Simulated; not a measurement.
CdSiN$_{2}$ in space group R-3m (No. 166; Cd on 3a, Si on 3b, N on 6c), plane-wave PAW PBEsol. The conduction-band minimum lies at Γ, with 1 equivalent valley. Second derivatives d²E/dk² of the lowest band at one valley (eV·Å²), along Cartesian directions:

```tsv
direction	d²E/dk²
[100]	24.38
[010]	24.38
[001]	53.04
[110]	24.38
[101]	38.73
[011]	38.73
```

Q: Find the principal effective masses, the density-of-states mass and the conductivity mass.

A: Off-diagonal terms follow from H_xy = H[110] − (H_xx + H_yy)/2, and m*/mₑ = 7.620 eV·Å² over each eigenvalue: 0.14, 0.31, 0.31. One valley's DOS mass (m₁m₂m₃)^(1/3) = 0.24, conductivity mass 3/(Σ 1/mᵢ) = 0.22 mₑ.

Q: What effective density of states Nc follows at 300 K for parabolic valleys?

A: Nc = 2.509e19 × 1 × (0.24)^(3/2) ≈ 3.0e18 cm⁻³.

Q: With the computed static dielectric constant 52.4 (mean of the diagonal), estimate a hydrogenic donor's binding energy and radius.

A: E = 13.606 eV × 0.22/52.4² ≈ 1.1 meV; a = 0.529 Å × ε/m* ≈ 130 Å. Semilocal masses tend to be too small where the gap is.

The start of the workflow was typed in or built on a structure type; neither database checked (COD, Materials Project) lists it. Its standing as an ambient phase is unchecked. Symmetry was held in the PBEsol relaxation; of distortions, only those at the zone centre were tested. Spin–orbit coupling is left out wherever it is not named.

Potentials: the earlier of the program's two PAW sets. The files were generated under PBE; for other functionals the program regenerates the frozen cores, and for LDA and PBEsol the local potential too.
